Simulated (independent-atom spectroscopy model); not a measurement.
## Ion backscattering of MgAl₂Ge₂

Material: MgAl₂Ge₂, density 3.785 g/cm³ (from a DFT-relaxed cell). Simulated ion backscattering from a thin film (Rutherford cross sections with L'Ecuyer screening, mean atomic weights, no energy loss or resonances); ideal resolution, and atoms about as light as the ion give no peak.

Input settings:

```yaml
task: "rbs"
elements: ["Mg", "Al", "Ge"]
counts: [1, 2, 2]
density: 3.785   # g/cm^3
ion: "He"
ion_energy: 2.0   # MeV
scattering_angle: 160   # deg
```

Conditions: 2 MeV ⁴He ions, scattering angle 160°.

```csv
energy (keV),assignment,relative intensity,kinematic factor,cross section (b/sr)
1049,Mg,6.7,0.5247,0.188
1120,Al,16.0,0.5600,0.223
1615,Ge,100.0,0.8073,1.40
```
